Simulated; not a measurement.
**zincblende-structured AcN, explained**

Computed with an electronic-structure code (plane waves, PAW, 600 eV cutoff): PBE, scalar-relativistic, no spin polarisation, 10×10×10 k-mesh, Gaussian smearing of 0.05 eV; PAW files: the program's generated set soft_2.

This is a trial structure made by placing the elements on a prototype's sites, so it needn't be the stable form.

The relaxed structure (symmetry read at 0.01 Å). Symmetry: F-43m, No. 216, cubic system. Conventional cell: a = 5.841 Å, b = 5.841 Å, c = 5.841 Å, α = 90.00°, β = 90.00°, γ = 90.00°. Around Ac (site symmetry -43m) lie 4 N at 2.53 Å. Around N (site symmetry -43m) lie 4 Ac at 2.53 Å. (Shells end 15 % past the nearest neighbour.)

Results at this level of theory:

| Item | Value |
| --- | --- |
| Volume | 24.91 Å³/atom |
| Band gap | 0.19 eV |
| Smallest direct gap | 2.08 eV |
| Bader charges | Ac 1.81; N -1.81 e |
| f electrons (orthogonalised atomic orbitals) | Ac 0.48 |
| Formation energy from the elements (0 K, uncorrected) | -1.02 eV/atom |
| Bulk modulus (Birch–Murnaghan) | 75 GPa |
| Pressure derivative B0′ | 3.7 |
| Shear modulus (Hill) | 17.8 GPa |
| Young's modulus | 49 GPa |
| Poisson's ratio | 0.39 |
| Elastically stable | yes |

Formal charges Ac³⁺, N³⁻ balance and leave closed shells on every ion, so a band insulator is expected, and the gap is 0.19 eV.

Bader charges against formal ones: Ac +1.81 (+3), N −1.81 (−3). The cations give up 60 % of the formal charge; Bader charges stay under formal ones because the anions' density reaches into the cations' basins, the more so the higher the formal charge and the softer the anion.

Task: How stiff is it, in energy terms?

Result: B0·V0 = 75.0 GPa × 24.90 Å³ = 11.65 eV/atom sets the scale: near the minimum ΔE ≈ ½ B0 V0 x², with x = V/V0 − 1, and a pressure of 0.7 GPa squeezes the volume by about 1 %. At the ends of the curve: x = −5.4 % predicts 17.3 meV/atom and the run gives 18.8; x = +10.1 % predicts 59.0 meV/atom and the run gives 50.7. The lopsidedness is anharmonic: atoms resist being pushed together more than being pulled apart.

Task: Which Debye temperature follows from the elastic moduli?

Result: K = 75 GPa and G = 17.8 GPa (Hill). With a density of 8.032 g/cm³ (mean mass 120.5 u, 24.91 Å³/atom), K = 74.8 and G = 17.77 GPa from the unrounded constants, v_l = √((K + 4G/3)/ρ) = 3500 m/s and v_t = √(G/ρ) = 1490 m/s. The mean [(1/v_l³ + 2/v_t³)/3]^(−1/3) is 1680 m/s, and θ_D = (ħ/k_B)(6π²/V)^(1/3) v_m ≈ 170 K, with V the volume an atom.

Spin–orbit coupling, which matters for such heavy elements, is left out.

Wall-clock times with 2 atoms in the input, where recorded: PBE single point (8 runs), 2 to 14 s each; PBE elastic-constant run, 51 s. They ran on 2 threads of Intel Xeon 6975P-C (Granite Rapids). Launch command: `dft run input.yaml --threads 2 --pin off --max-ram 3072MiB --backend cpu --events-out ev --progress --plain --runs-dir out`. The times give a sense of scale, and aren't a controlled comparison. The hosts were shared, so the times are rough. The program was a development build.
